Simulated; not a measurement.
Q: GaN (rock salt, space group No. 225) is relaxed with plane-wave PAW LDA. What lattice parameters of the conventional cell result?

A: a = 4.181 Å.

Q: Is it a metal or does it have a gap at this level?

A: A gap of 0.59 eV, indirect.

Space group Fm-3m (rock salt). This is a known high-pressure phase of the composition, computed here at zero pressure and temperature. Symmetry was held in the LDA relaxation; phonons on a q-mesh show no instability. Scalar-relativistic: spin–orbit coupling is off unless named, which matters more the heavier the elements.

Potentials: the earlier of the program's two PAW sets. The files were generated under PBE; for other functionals the program regenerates the frozen cores, and for LDA and PBEsol the local potential too.
